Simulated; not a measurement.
ZnF$_{2}$:
```xyz
6
Lattice="4.7027 0.0000 0.0000 0.0000 4.7027 0.0000 0.0000 0.0000 3.1276" Properties=species:S:1:pos:R:3 pbc="T T T"
Zn     0.0000     0.0000     0.0000
Zn     2.3513     2.3513     1.5638
F      1.4258     1.4258     0.0000
F      0.9256     3.7771     1.5638
F      3.2769     3.2769     0.0000
F      3.7771     0.9256     1.5638
```

Relaxed with r²SCAN. Special points in fractions of this cell's reciprocal vectors: Γ (0.000, 0.000, 0.000); X (0.000, 0.500, 0.000); M (0.500, 0.500, 0.000); Z (0.000, 0.000, 0.500); R (0.000, 0.500, 0.500); A (0.500, 0.500, 0.500).

Q: List the band energies nearest the valence-band maximum at these points for the unnamed program at the r²SCAN level (PAW).

A: In eV from the valence-band maximum; about four levels below and three above (degenerate sets whole), none deeper than 8.9 eV; points with the same levels are listed once.

| k | below | above |
|---|---|---|
| Γ | -1.32 -0.37 -0.37 0.00 | 4.28 10.32 10.49 10.49 |
| X | -0.67 -0.67 -0.46 -0.46 | 6.90 6.90 11.41 11.41 |
| M | -1.36 -1.36 -0.39 -0.39 | 7.90 7.90 9.93 9.93 |
| Z | -1.29 -1.29 -1.25 -1.25 | 9.17 9.17 12.87 12.87 |
| R | -1.42 -1.42 -0.07 -0.07 | 9.75 9.75 11.21 11.21 |
| A | -1.25 -1.25 -0.80 -0.80 | 9.10 9.10 12.28 12.28 |

Space group P4_2/mnm (rutile). The r²SCAN relaxation kept the symmetry of its start.

Potentials: the later of the program's two PAW sets.
